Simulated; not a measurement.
Consider the following.

PtS$_{2}$:
```cif
data_PtS2
_chemical_formula_sum 'Pt1 S2'
_space_group_name_H-M_alt 'P 1'
_space_group_IT_number 1
_cell_length_a 3.55080
_cell_length_b 3.55080
_cell_length_c 5.20270
_cell_angle_alpha 90.000
_cell_angle_beta 90.000
_cell_angle_gamma 120.000
loop_
_space_group_symop_operation_xyz
  'x, y, z'
loop_
_atom_site_label
_atom_site_type_symbol
_atom_site_fract_x
_atom_site_fract_y
_atom_site_fract_z
_atom_site_occupancy
Pt1 Pt 0.00000 0.00000 0.00000 1
S1 S 0.33333 0.66667 0.23558 1
S2 S 0.66667 0.33333 0.76442 1
```

This is the r²SCAN+D4-relaxed structure.

All from r²SCAN+D4 in a plane-wave PAW code, unless another level is named. Give the static dielectric constant ε0 (ions relaxed, cell fixed).

18.4 (xx = yy), 8.99 (zz).

And the Bader charges?

Pt +0.53, S -0.27 e.

Space group P-3m1 (CdI2 type). The r²SCAN+D4 relaxation kept the symmetry of its start; phonons on a q-mesh show no instability. The run is not spin-polarised. Scalar-relativistic: spin–orbit coupling is off unless named, which matters more the heavier the elements.

Potentials: the later of the program's two PAW sets.
